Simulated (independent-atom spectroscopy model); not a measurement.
Calculated thin-foil intensities (RBEB ionisation, xraylib yields and rates) for an ideal detector. Only a fixed set of main lines is modelled (Kα, Kβ; from Sc Lℓ, Lη, Lα, Lβ1-4,6,15, Lγ1-3; from Gd Mα and Mβ, which are rough), and Siegbahn partners within 80 eV are merged at their weighted mean. Lines under 0.5 % are left out. Conditions: 60 keV beam, spectrum up to 40 keV.

Problem. Every element of the compound shows at least one peak. Which elements are present, and in what ratio?

| energy (keV) | relative intensity |
| --- | --- |
| 2.270 | 100.0 |
| 2.307 | 59.2 |
| 2.362 | 52.2 |
| 2.464 | 3.7 |
| 2.634 | 2.3 |
| 2.806 | 0.69 |
| 2.984 | 62.1 |
| 3.151 | 23.5 |
| 3.223 | 5.7 |
| 3.348 | 5.7 |
| 3.520 | 2.2 |
| 3.747 | 1.0 |
| 8.953 | 2.3 |
| 10.172 | 4.5 |
| 10.268 | 39.7 |
| 11.812 | 0.56 |
| 11.931 | 1.9 |
| 12.213 | 14.6 |
| 12.269 | 8.4 |
| 12.390 | 2.1 |
| 14.291 | 2.9 |
| 14.738 | 0.57 |
| 21.990 | 3.5 |
| 22.163 | 6.7 |
| 24.932 | 1.8 |

In this model the signal per atom, relative to the largest, is 1.00 for the peak at 2.270, 0.592 for the peak at 2.307, 0.621 for the peak at 2.984.

Solution. TlAgS. Assignments: 2.270 Tl Mα1,2, 2.307 S Kα1,2, 2.362 Tl Mβ, 2.464 S Kβ1,3, 2.634 Ag Lℓ, 2.806 Ag Lη, 2.984 Ag Lα1,2, 3.151 Ag Lβ1, 3.223 Ag Lβ3,4, 3.348 Ag Lβ2,15, 3.520 Ag Lγ1, 3.747 Ag Lγ2,3, 8.953 Tl Lℓ, 10.172 Tl Lα2, 10.268 Tl Lα1, 11.812 Tl Lβ6, 11.931 Tl Lβ4, 12.213 Tl Lβ1, 12.269 Tl Lβ2,15, 12.390 Tl Lβ3, 14.291 Tl Lγ1, 14.738 Tl Lγ3, 21.990 Ag Kα2, 22.163 Ag Kα1, 24.932 Ag Kβ1,3. Intensity over signal per atom gives Tl 100.0/1.00 ≈ 100, S 59.2/0.592 ≈ 100, Ag 62.1/0.621 ≈ 100, in the ratio 1 : 1 : 1.
